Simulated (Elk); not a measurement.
Band structure of CaMg

```
Ca Mg
1.0
     3.66812    0.00000    0.00000
    -1.83406    3.17668    0.00000
     0.00000    0.00000    5.62230
Ca Mg
1 1
Direct
  0.00000 0.00000 0.50000
  0.66667 0.33333 0.00000
```

Atom numbers follow the list: Ca1, Mg2.

The cell is the one relaxed in the Materials Project (mp-1038961), not relaxed further here; entries there can be hypothetical.

Level of theory: DFT, PBE, all-electron APW+lo, Dirac cores, scalar-relativistic bands in Elk 11.2.3 with local patches.

Numerical set-up: a Γ-centred 10×10×6 k mesh, Fermi–Dirac smearing of 0.0816 eV, R·Kmax = 8 on the mean sphere radius, lmax = 10, no spin polarisation; local orbitals for empty d or f shells were added to the species files; no run of a second program bears this one out, and levels, gaps and moments can depend on Elk's basis and start.

Points in fractions of the reciprocal vectors of this cell: Γ (0, 0, 0), M (0.5, 0, 0), K (0.333, 0.333, 0), A (0, 0, 0.5), L (0.5, 0, 0.5), H (0.333, 0.333, 0.5). The path joins them by straight lines in the order Γ–M–K–Γ–A–L–H–A–L; legs that retrace an earlier one aren't tabulated. Energies are in eV from the Fermi level.

(1) Is there a gap?

(2) List the levels between -14 and 8 eV at the symmetry points.

Results:

(1) none: bands cross the Fermi level, a metal.

(2) 
Γ: -5.16, -0.78, -0.36, 2.63 (×2), 3.88 (×2), 4.59
M: -1.75, -1.32, 0.37, 0.84, 3.31, 3.47, 3.70, 4.73, 4.95, 5.51, 7.14, 7.43, 7.95
K: -0.85, -0.35, -0.32, 1.04, 1.56, 2.92, 3.16, 4.65, 5.11, 7.09, 7.16, 7.25, 7.52
A: -4.26, -3.39, 1.59, 2.65 (×2), 3.76 (×2), 5.63
L: -1.46, -0.60, -0.43, 0.38, 2.40, 2.97, 3.97, 4.74, 5.69, 6.61, 7.36, 7.84
H: -0.49, -0.12, 0.14, 0.57, 0.72, 2.25, 4.32, 4.66, 4.90, 5.22, 5.47

The Elk run behind this (2 atoms in its input) took 2.8 min of wall time on one thread of Arm Neoverse V1. Launch command: `OMP_NUM_THREADS=1 elk`. The host was shared with other jobs, which can slow a run.
